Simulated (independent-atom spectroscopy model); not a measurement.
Calculated for a thin film: kinematic factor at the mean atomic weight, Rutherford cross section in the laboratory frame with L'Ecuyer screening, area = atoms × cross section. Energy loss, isotope splitting and nuclear resonances are left out, resolution is ideal, and atoms about as light as the ion give no peak. Conditions: 2 MeV ⁴He ions, scattering angle 170°.

Task: Which composition gives this spectrum?

```tsv
energy (keV)	relative intensity
856	17.3
995	4.4
1755	100.0
```

In this model the signal per atom, relative to the largest, is 0.0288 for the peak at 856, 0.0442 for the peak at 995, 1.00 for the peak at 1755.

A. Na₂Sb₃F₆
B. NaSbF₄
C. NaSbF₆
D. NaSb₃F₁₀

Result: C. Assignments: 856 F, 995 Na, 1755 Sb. Intensity over signal per atom gives F 17.3/0.0288 ≈ 600, Na 4.4/0.0442 ≈ 100, Sb 100.0/1.00 ≈ 100, in the ratio 6 : 1 : 1.
